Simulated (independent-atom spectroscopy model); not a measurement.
Calculated for a thin film: kinematic factor at the mean atomic weight, Rutherford cross section in the laboratory frame with L'Ecuyer screening, area = atoms × cross section. Energy loss, isotope splitting and nuclear resonances are left out, resolution is ideal, and atoms about as light as the ion give no peak. Conditions: 1.5 MeV ⁴He ions, scattering angle 160°.

**Question.** Which composition gives this spectrum?

```
energy (keV)  relative intensity
        1341                26.2
        1386               100.0
```

In this model the signal per atom, relative to the largest, is 0.524 for the peak at 1341, 1.00 for the peak at 1386.

A. La₂Au
B. LaAu₂
C. LaAu₃
D. La₃Au

**Answer.** B. Assignments: 1341 La, 1386 Au. Intensity over signal per atom gives La 26.2/0.524 ≈ 50, Au 100.0/1.00 ≈ 100, in the ratio 1 : 2.
